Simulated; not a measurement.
Relaxed candidate structures of CuI:

**A**
```xyz
4
Lattice="4.1368 0.0000 0.0000 -2.0684 3.5826 0.0000 0.0000 0.0000 7.4698" Properties=species:S:1:pos:R:3 pbc="T T T"
Cu     0.0000     2.3884     3.0539
Cu     2.0684     1.1942     4.4158
I      2.0684     1.1942     1.8347
I      0.0000     2.3884     5.6351
```

**B**
```cif
data_Cu3I3
_chemical_formula_sum 'Cu3 I3'
_space_group_name_H-M_alt 'P 1'
_space_group_IT_number 1
_cell_length_a 4.21839
_cell_length_b 4.21838
_cell_length_c 9.75562
_cell_angle_alpha 90.000
_cell_angle_beta 90.000
_cell_angle_gamma 120.000
loop_
_space_group_symop_operation_xyz
  'x, y, z'
loop_
_atom_site_label
_atom_site_type_symbol
_atom_site_fract_x
_atom_site_fract_y
_atom_site_fract_z
_atom_site_occupancy
Cu1 Cu 0.50000 0.00000 0.50000 1
Cu2 Cu 0.00000 0.50000 0.16667 1
Cu3 Cu 0.50000 0.50000 0.83333 1
I1 I 0.50000 0.00000 0.00000 1
I2 I 0.00000 0.50000 0.66667 1
I3 I 0.50000 0.50000 0.33333 1
```

**C**
```xyz
4
Lattice="4.5231 0.0000 0.0000 0.0000 4.5231 0.0000 0.0000 0.0000 5.4792" Properties=species:S:1:pos:R:3 pbc="T T T"
I      0.0000     2.2616     0.0000
I      2.2616     0.0000     2.7396
Cu     0.0000     0.0000     1.3698
Cu     0.0000     0.0000     4.1094
```

**D**
```
CuI
1.0
    3.81662     0.00000     0.00000
    0.00000     3.81662     0.00000
    0.00000     0.00000     4.34221
Cu I
1 1
Direct
  0.00000   0.00000   0.00000
  0.50000   0.50000   0.00000
```

### Question
Rank these by energy per atom (lowest first), as r2SCAN (plane waves to 500 eV, PAW, scalar-relativistic) gives it.

### Answer
A (reference, the lowest of the structures calculated here), B (+122 meV/atom), C (+132 meV/atom), D (+0.37 eV/atom)

### Question
Give each candidate's band gap.

### Answer
No gap: D. A: 2.14 eV (no spin-orbit coupling); B: 1.13 eV (no spin-orbit coupling); C: 0.49 eV (no spin-orbit coupling).

Probably no minimum, since a slightly shaken restart fell lower: P4/mmm, tP2 (by 0.37 eV/atom, to P-3m1).  6 generated cells of layers, chains or molecules, poorly bound without dispersion, are left out. Each run could gain symmetry but not lose that of its start, so entries can be saddle points. All of these are generated cells (placed on structure types, drawn at random, substituted or restacked) that were not matched to a known phase here. Energies are at zero temperature and pressure, without zero-point motion. No spin polarisation in the result. Without a van der Waals term the distances between weakly bound units are poorly fixed. Spin-orbit coupling is missing; with elements this heavy it can move band edges by tenths of an eV or more.
